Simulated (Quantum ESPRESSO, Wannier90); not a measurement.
**Wannierisation of HgO (Pnma)**

```
begin unit_cell_cart
ang
    6.6960600000    0.0000000000    0.0000000000
    0.0000000000    5.5642100000    0.0000000000
    0.0000000000    0.0000000000    3.5850900000
end unit_cell_cart
begin atoms_frac
Hg  -0.3849800000 -0.2500000000 -0.2538400000
Hg   0.3849800000  0.2500000000  0.2538400000
Hg  -0.1150200000  0.2500000000  0.2461600000
Hg   0.1150200000 -0.2500000000 -0.2461600000
O   -0.1368500000 -0.2500000000  0.0824600000
O    0.1368500000  0.2500000000 -0.0824600000
O   -0.3631500000  0.2500000000 -0.4175400000
O    0.3631500000 -0.2500000000  0.4175400000
end atoms_frac
```

Cell from Materials Project (mp-1224), symmetrised, no further relaxation. COD (Crystallography Open Database) has the formula in 2 space groups, this one among them (matched by group alone). Level: PBEsol, no spin polarisation, no spin-orbit coupling; pw.x of Quantum ESPRESSO at 68 Ry with PseudoDojo potentials, 4×4×6 k-points, Wannier90. Density: 6×6×8 mesh, cold smearing 0.01 Ry. The cell is built of weakly bound layers, chains or molecules. Database cells relaxed without dispersion often hold them too far apart, which can enlarge gaps and weakens couplings between them; spacing and stacking were not compared with the measured crystal. Spin-orbit coupling is left out although heavy elements are present.

A tight-binding model is made by disentanglement and projection with no localisation steps (num_iter = 0), so the 32 orbitals stay atom-like: hydrogen-like Hg: s;p; O: s;p, axes along x, y, z; frozen window up to 2.63 eV relative to the valence-band maximum. It follows pw.x to 3.1 meV rms for states up to 2.1 eV relative to the valence-band maximum. Matrix elements depend on this choice of orbitals and windows. Bands 21–40 (Hg 5d 86 %, O 2p 11 %) lie between the kept ones and are excluded.

Which pairs of orbitals on different sites are coupled most strongly? Give distance, modulus and how many such pairs a cell has.


```
orbital  orbital  distance of the centres (Å)  modulus (eV)  pairs
-------  -------  ---------------------------  ------------  -----
Hg s        O px                         1.90          1.91      8
Hg px      Hg px                         3.34          1.52      4
Hg px        O s                         2.05          1.42      7
Hg px        O s                         2.01          1.37      1
Hg s        O pz                         1.96          1.30      8
Hg pz      Hg pz                         3.59          1.25      4
Hg pz       O px                         1.88          1.24      4
Hg pz       O px                         1.93          1.20      4
Hg px       O pz                         1.99          1.18      8
Hg pz        O s                         2.06          1.17      4
Hg pz        O s                         1.99          1.14      4
Hg px       O px                         1.92          1.13      4
Hg px       O px                         1.88          1.07      4
Hg s         O s                         2.03          0.94      8
Hg py       O py                         2.85          0.81      8
Hg py       O py                         2.03          0.80      4
Hg py       O py                         1.97          0.78      4
O px        O px                         3.80          0.75      4
Hg px       Hg s                         3.40          0.72      4
Hg py      Hg py                         3.74          0.71      4
Hg px       Hg s                         3.30          0.70      4
Hg s        O py                         2.87          0.61      8
Hg pz       O pz                         3.13          0.52      4
Hg pz       Hg s                         3.49          0.50      4
Hg pz       O pz                         2.99          0.50      4
Hg py       Hg s                         3.70          0.49      8
Hg py      Hg pz                         3.64          0.49      8
Hg pz       Hg s                         3.69          0.49      4
Hg px      Hg py                         3.61          0.47      8
Hg s        O pz                         3.04          0.46      4
```
